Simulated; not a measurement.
A run. Input:

Input:
```yaml
crystal:
  lattice:
    - [4.5553815766, 0.0, 0.0]
    - [-2.2776907883, 3.9450761693, 0.0]
    - [0.0, 0.0, 7.7561752186]
  atoms:
    - { symbol: Sr, position: [0.0, 0.0, 0.0] }
    - { symbol: Zn, position: [0.6666666667, 0.3333333333, 0.365464243] }
    - { symbol: Zn, position: [0.3333333333, 0.6666666667, 0.634535757] }
    - { symbol: Sb, position: [0.3333333333, 0.6666666667, 0.2704122175] }
    - { symbol: Sb, position: [0.6666666667, 0.3333333333, 0.7295877825] }
kpoints:
  mp_grid: { grid: [8, 8, 4] }
  band_path:
    path:
      - [[0.0, 0.0, 0.0], [0.5, 0.0, 0.0], [0.3333333333, 0.3333333333, 0.0], [0.0, 0.0, 0.0], [0.0, 0.0, 0.5], [0.5, 0.0, 0.5], [0.3333333333, 0.3333333333, 0.5], [0.0, 0.0, 0.5]]  # Γ-M-K-Γ-A-L-H-A
      - [[0.5, 0.0, 0.5], [0.5, 0.0, 0.0]]  # L-M
      - [[0.3333333333, 0.3333333333, 0.5], [0.3333333333, 0.3333333333, 0.0]]  # H-K
    npoints: 8
basis: { xc_grid: 2 }
hamiltonian:
  xc: pbe
  pseudopotentials: { kind: paw }
magnetization: { noncollinear: true, spin_orbit: true }
scf:
  n_extra_bands: 12
  convergence: { dr2_threshold: 0.0000000001 }
  occupations: { method: gaussian, width: 0.05 }
output: { eigenvalues: true }
```

Output (shortened):

```
Pseudopotential: Sr, paw_fr, valence charge 10
Pseudopotential: Zn, paw_fr, valence charge 12
Pseudopotential: Sb, paw_fr, valence charge 15
Functional definition: PBE
non-collinear run that drives no moment, with spin-orbit …
Crystal: 5 atoms, lattice volume = 139.389 Å³
Basis set: ecut = 420 eV, 2707 PW (Γ), exchange–correlation on 64×64×108 points (8 copies of the dense FFT grid, shifted against one another)
Bands: 76, of which v1, the nominal top of the filled ones, is band 64 counted from 1 (63 counted from 0)
Symmetry: 12 space group operations + 12 with time reversal
k-points: 35 of 256
Projection manifold: j_resolved (fully-relativistic pseudo-atomic orbitals)
SCF iter   1: F=—  HF=-23161.167760 eV  |F-HF|=—  |Δ(HF+E_count)|=         —  Δρ=3.55e-2  dr2=1.00e1  dr2_m=0.00e0 (ungated)  ethr=3.10e-3  |M|=0.00e0 ∫|m|=0.00e0 μB  |m|>n=0.0e0 m-floor=0.0e0 τ_xc=0.0e0  β_m=0.30  ⟨swp⟩=11.6  Hψ=7863  notcnv=0  defer=14
preconditioner: auto → Resta (q_TF=auto, 2.396 Å⁻¹)
spin=Noncollinear: Resta preconditioning applied to the charge; magnetization (m_x, m_y, m_z) channels mix plain (no charge-response kernel on spin).
SCF iter   2: F=—  HF=-23159.988308 eV  |F-HF|=—  |Δ(HF+E_count)|=    1.18e0  Δρ=2.36e-2  dr2=3.69e0  dr2_m=0.00e0 (ungated)  ethr=3.10e-3  |M|=0.00e0 ∫|m|=0.00e0 μB  |m|>n=0.0e0 m-floor=0.0e0 τ_xc=0.0e0  β_m=0.51  ⟨swp⟩=3.8  Hψ=2244  notcnv=0  defer=218
preconditioner: auto → Kerker (q_TF=auto, 2.396 Å⁻¹)
spin=Noncollinear: Kerker preconditioning applied to the charge; magnetization (m_x, m_y, m_z) channels mix plain (no charge-response kernel on spin).
SCF iter   3: F=—  HF=-23159.317397 eV  |F-HF|=—  |Δ(HF+E_count)|=   6.71e-1  Δρ=9.15e-3  dr2=2.40e-1  dr2_m=0.00e0 (ungated)  ethr=3.10e-3  |M|=0.00e0 ∫|m|=0.00e0 μB  |m|>n=0.0e0 m-floor=0.0e0 τ_xc=0.0e0  β_m=0.47  ⟨swp⟩=5.0  Hψ=2746  notcnv=0  defer=214
SCF iter   4: F=—  HF=-23159.268837 eV  |F-HF|=—  |Δ(HF+E_count)|=   4.86e-2  Δρ=4.85e-3  dr2=4.23e-2  dr2_m=0.00e0 (ungated)  ethr=3.75e-4  |M|=0.00e0 ∫|m|=0.00e0 μB  |m|>n=0.0e0 m-floor=0.0e0 τ_xc=0.0e0  β_m=0.69  ⟨swp⟩=3.5  Hψ=2268  notcnv=0  defer=202
SCF iter   5: F=—  HF=-23159.268716 eV  |F-HF|=—  |Δ(HF+E_count)|=   1.21e-4  Δρ=1.62e-3  dr2=1.20e-2  dr2_m=0.00e0 (ungated)  ethr=6.61e-5  |M|=0.00e0 ∫|m|=0.00e0 μB  |m|>n=0.0e0 m-floor=0.0e0 τ_xc=0.0e0  β_m=0.85  ⟨swp⟩=2.7  Hψ=2185  notcnv=0  defer=202
SCF iter   6: F=—  HF=-23159.268597 eV  |F-HF|=—  |Δ(HF+E_count)|=   1.19e-4  Δρ=5.80e-4  dr2=1.27e-3  dr2_m=0.00e0 (ungated)  ethr=1.87e-5  |M|=0.00e0 ∫|m|=0.00e0 μB  |m|>n=0.0e0 m-floor=0.0e0 τ_xc=0.0e0  β_m=0.92  ⟨swp⟩=2.0  Hψ=1416  notcnv=0  defer=202
SCF iter   7: F=—  HF=-23159.269469 eV  |F-HF|=—  |Δ(HF+E_count)|=   8.72e-4  Δρ=3.06e-4  dr2=2.11e-4  dr2_m=0.00e0 (ungated)  ethr=1.98e-6  |M|=0.00e0 ∫|m|=0.00e0 μB  |m|>n=0.0e0 m-floor=0.0e0 τ_xc=0.0e0  β_m=0.96  ⟨swp⟩=2.0  Hψ=1860  notcnv=0  defer=202
SCF iter   8: F=—  HF=-23159.269683 eV  |F-HF|=—  |Δ(HF+E_count)|=   2.14e-4  Δρ=7.94e-5  dr2=2.43e-5  dr2_m=0.00e0 (ungated)  ethr=3.29e-7  |M|=0.00e0 ∫|m|=0.00e0 μB  |m|>n=0.0e0 m-floor=0.0e0 τ_xc=0.0e0  β_m=0.98  ⟨swp⟩=2.0  Hψ=1860  notcnv=0  defer=202
SCF iter  15: F=-23159.269825 eV  HF=-23159.269825 eV  |F-HF|=0.00e0  |Δ(HF+E_count)|=  6.55e-11  Δρ=1.21e-7  dr2=3.93e-11  dr2_m=0.00e0 (ungated)  ethr=1.00e-12  |M|=0.00e0 ∫|m|=0.00e0 μB  |m|>n=0.0e0 m-floor=0.0e0 τ_xc=0.0e0  ⟨swp⟩=13.3  Hψ=5128  notcnv=0
SCF 1 converged in 15 iterations: F = -23159.269825 eV  dr2 = 3.93e-11
NSCF: frozen V_eff on 75 k-points
SCF converged after 15 iterations
Magnetization: |M| = 0.0000 μB,  M = (+0.0000, +0.0000, +0.0000) μB
Absolute magnetization: 0.0000 μB (∫|m|)
  site 0: m = (+0.0000, +0.0000, +0.0000) μB, |m| = 0.0000 μB  (R = 1.39 Å)
  site 1: m = (+0.0000, +0.0000, +0.0000) μB, |m| = 0.0000 μB  (R = 1.13 Å)
  site 2: m = (+0.0000, +0.0000, +0.0000) μB, |m| = 0.0000 μB  (R = 1.13 Å)
  site 3: m = (+0.0000, +0.0000, +0.0000) μB, |m| = 0.0000 μB  (R = 1.13 Å)
  site 4: m = (+0.0000, +0.0000, +0.0000) μB, |m| = 0.0000 μB  (R = 1.13 Å)
Free energy (F): -23159.269825 eV
Harris-Foulkes:  -23159.269825 eV  (|F-HF|=0.00e0)
Internal energy: -23159.269268 eV  (E = F + TS)
E sigma→0 (E₀):  -23159.269546 eV
Entropy (-TS):   -0.000557 eV (-0.111 meV/atom)
Fermi energy:    8.364501 eV
--- Per-component energies (eV) ---
  E_band       = -425.622013
  E_kinetic    = 921.711138
  E_local      = -8126.883192  (includes V_loc(G=0)·N_el)
  E_nonlocal   = 2155.372090
  E_hartree    = 3455.195611
  E_xc         = -724.383058
  E_vxc        = -458.112195  (∫ρ·V_xc dr)
  E_paw        = -15509.461025  (= ΣΔE_a)
  E_vpaw       = -1828.100565  (= ΣTr[D̂ρ^β])
  E_aug_tail   = -0.000702  (compensation charges beyond the density's cutoff)
  E_ewald      = -5330.820130
  E_smearing   = -0.000557  (= −TS)
  E_closure    =  0.000000  (closes the sum)
  Σ components = -23159.269825   (vs F -23159.269825, Δ=0.00e0)
  [band-id]    e_kinetic+e_local+e_nonlocal+2·e_hartree+e_vxc+e_vpaw+e_augmentation_tail = -425.622204   (vs E_band -425.622013, Δ=-1.91e-4)
--- Band table (eV; the first three rows and the last of 35) ---
  k-point 0: bands = ["-27.4437", "-27.4437", "-20.7804", "-20.7804", "-20.7802", "-20.7802", "-20.7612", "-20.7612", "-20.7602", "-20.7602", "-19.5479", "-19.5479", "-19.5478", "-19.5478", "-19.5283", "-19.5283", "-19.5268", "-19.5268", "-19.5201", …
  k-point 1: bands = ["-27.4437", "-27.4437", "-20.7805", "-20.7805", "-20.7802", "-20.7802", "-20.7612", "-20.7612", "-20.7603", "-20.7603", "-19.5480", "-19.5480", "-19.5476", "-19.5476", "-19.5282", "-19.5282", "-19.5268", "-19.5268", "-19.5200", …
  k-point 2: bands = ["-27.4437", "-27.4437", "-20.7805", "-20.7805", "-20.7802", "-20.7802", "-20.7611", "-20.7611", "-20.7603", "-20.7603", "-19.5481", "-19.5481", "-19.5476", "-19.5476", "-19.5282", "-19.5282", "-19.5269", "-19.5269", "-19.5198", …
  k-point 34: bands = ["-27.4392", "-27.4392", "-20.7796", "-20.7796", "-20.7793", "-20.7793", "-20.7606", "-20.7606", "-20.7603", "-20.7603", "-19.5465", "-19.5465", "-19.5462", "-19.5462", "-19.5280", "-19.5280", "-19.5275", "-19.5275", "-19.5189", …
```

Cost: very roughly 5 core-minutes on shared cores.

Space group P-3m1. The first step of the workflow began from a Materials Project structure, measured or hypothetical; the Crystallography Open Database files this formula in space group No. 164, but the cells were not matched. Whether it is the stable phase at ambient conditions was not checked. The cell was relaxed with PBE under the symmetry of its start; of distortions, only those at the zone centre were tested.

Potentials: the later of the program's two PAW sets.

The program is a plane-wave DFT code.
